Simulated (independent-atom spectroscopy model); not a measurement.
## X-ray fluorescence of YbB₄

Material: YbB₄, density 6.95 g/cm³ (from a DFT-relaxed cell). Calculated with the Sherman equation for a thick sample under monochromatic light: primary fluorescence only, ideal detector. Only a fixed set of main lines is modelled (Kα, Kβ; from Sc Lℓ, Lη, Lα, Lβ1-4,6,15, Lγ1-3; from Gd Mα and Mβ, which are rough), and Siegbahn partners within 80 eV are merged at their weighted mean. Lines under 1 keV or 0.3 % are left out.

Conditions: 12 keV photons, incidence 60°, take-off 40° from the surface.

```tsv
energy (keV)	assignment	relative intensity	depth (μm)
1.522	Yb Mα1,2	3.4	0.74
1.570	Yb Mβ	0.38	0.30
6.545	Yb Lℓ	3.7	2.9
7.411	Yb Lα1,2	100.0	3.5
7.580	Yb Lη	1.6	3.6
8.313	Yb Lβ4	9.2	4.0
8.402	Yb Lβ1	67.8	4.1
8.456	Yb Lβ6	1.2	4.1
8.537	Yb Lβ3	12.6	4.1
8.757	Yb Lβ2,15	20.8	4.3
9.780	Yb Lγ1	9.0	3.0
10.121	Yb Lγ2,3	3.4	2.6
```

The depth is the 1/e sampling depth of each line in this geometry.

No peak is listed for B: its lines are not excited, lie outside the range or fall under the cut.
